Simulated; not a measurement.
Input file:

```yaml
crystal:
  lattice:
    - [5.1754720891, 0.0, 0.0]
    - [0.0, 3.4260549835, 0.0]
    - [0.0, 0.0, 5.2839891762]
  atoms:
    - { symbol: Cd, position: [0.25, 0.0, 0.312] }
    - { symbol: Cd, position: [0.75, 0.0, 0.688] }
    - { symbol: Ta, position: [0.25, 0.5, 0.812] }
    - { symbol: Ta, position: [0.75, 0.5, 0.188] }
basis:
  ecutwfc: 420
kpoints:
  mp_grid: { grid: [8, 12, 8] }
hamiltonian:
  xc: pbe
scf:
  occupations: { method: gaussian, width: 0.1 }
output:
  forces: true
  stress: true
  eigenvalues: true
```

Command:
```bash
dft run input.yaml --threads 1 --pin off --max-ram 1331MiB --backend cpu --events-out ev --progress --plain --runs-dir out
```

These are results of an electronic-structure code, DFT PBE, scalar-relativistic, plane waves, PAW, not measurements.

Part of what the program printed, abridged (final results; tables in files aren't shown):

```
SCF 1 converged in 6 iterations: F = -36370.267375 eV  dr2 = 7.87e-8
SCF converged after 6 iterations
Free energy (F): -36370.267375 eV
Harris-Foulkes:  -36370.267375 eV  (|F-HF|=5.44e-8)
Internal energy: -36370.244196 eV  (E = F + TS)
E sigma→0 (E₀):  -36370.255786 eV
Entropy (-TS):   -0.023179 eV (-5.795 meV/atom)
Fermi energy:    13.455886 eV
--- Per-component energies (eV) ---
  E_band       = -1170.067405
  E_kinetic    = 1723.053226
  E_local      = -7847.383179  (includes V_loc(G=0)·N_el)
  E_nonlocal   = 88.413837
  E_hartree    = 3501.893774
  E_xc         = -783.734302
  E_vxc        = -842.545280  (∫ρ·V_xc dr)
  E_paw        = -24952.685569  (= ΣΔE_a)
  E_vpaw       = -1295.414755  (= ΣTr[D̂ρ^β])
  E_aug_tail   = 0.000306  (compensation charges beyond the density's cutoff)
  E_ewald      = -8099.802289
  E_smearing   = -0.023179  (= −TS)
--- Forces (eV/Å), atoms counted from 1 ---
  atom   1  Cd     0.00000000     0.00000000    -0.11218247
  atom   2  Cd     0.00000000     0.00000000     0.11218247
  atom   3  Ta     0.00000000     0.00000000     1.25476799
  atom   4  Ta     0.00000000     0.00000000    -1.25476799
--- Stress (GPa, compression-positive) ---
      -17.491344       0.000000       0.000000
        0.000000     -19.419836       0.000000
        0.000000       0.000000     -14.750580
  P = ⅓ Tr σ = -17.2206 GPa (-172.206 kbar)
--- Band table (eV; the first three rows and the last of 175) ---
  k-point 0: bands = ["-88.8565", "-88.8560", "-55.1104", "-55.1022", "-49.9001", "-49.8993", "-49.8963", "-49.8952", "-49.8917", "-49.8899", "-21.5731", "-21.5313", "-21.5032", "-21.4352", "-21.4167", "-21.4063", "4.8883", "4.9099", "4.9793", "5.0998", "5.2436", "5.2586", "5.3535", "5.3694", "5.4323", "5.5665", "5.8056", "9.8251", "12.0117", "12.0683", "12.3853", "12.5752", "12.8402", "14.8232", "14.9501", "15.0829", "15.5504", "15.8447", "15.8860", "15.9457"]
  k-point 1: bands = ["-88.8565", "-88.8560", "-55.1104", "-55.1022", "-49.9001", "-49.8993", "-49.8963", "-49.8952", "-49.8917", "-49.8899", "-21.5724", "-21.5307", "-21.5043", "-21.4351", "-21.4168", "-21.4068", "4.9036", "4.9215", "4.9932", "5.0999", "5.2469", "5.2676", "5.3500", "5.3727", "5.4292", "5.5512", "5.9127", "9.7026", "11.4266", "12.3558", "12.3988", "12.6948", "12.8236", "14.8269", "14.9031", "15.1946", "15.2510", "15.4160", "15.8345", "16.6114"]
  k-point 2: bands = ["-88.8565", "-88.8560", "-55.1103", "-55.1023", "-49.9001", "-49.8993", "-49.8963", "-49.8951", "-49.8917", "-49.8900", "-21.5704", "-21.5294", "-21.5071", "-21.4349", "-21.4171", "-21.4082", "4.9312", "4.9627", "5.0305", "5.0995", "5.2555", "5.2902", "5.3336", "5.3798", "5.4213", "5.5106", "6.2371", "9.1769", "11.1661", "12.2856", "12.3981", "12.7919", "12.8517", "14.5282", "14.7979", "14.8361", "15.1298", "15.4744", "15.8096", "16.9687"]
  k-point 174: bands = ["-88.8561", "-88.8561", "-55.1023", "-55.1023", "-49.9049", "-49.9049", "-49.8957", "-49.8957", "-49.8901", "-49.8901", "-21.5583", "-21.5583", "-21.5478", "-21.5478", "-21.4263", "-21.4263", "4.8498", "4.8498", "5.0996", "5.0996", "5.1786", "5.1786", "5.2408", "5.2408", "5.6465", "5.6465", "10.0827", "10.0827", "12.3795", "12.3795", "12.6697", "12.6697", "12.9461", "12.9461", "14.5525", "14.5525", "14.9649", "14.9649", "16.4199", "16.4199"]
```

The calculation finished and met its thresholds.

Spin–orbit coupling is left out, which can shift energies with elements as heavy as these.

Timing: the PBE single point behind this (4 atoms in its input) took 64 s of wall time on one thread (processor not recorded). The program was a development build.
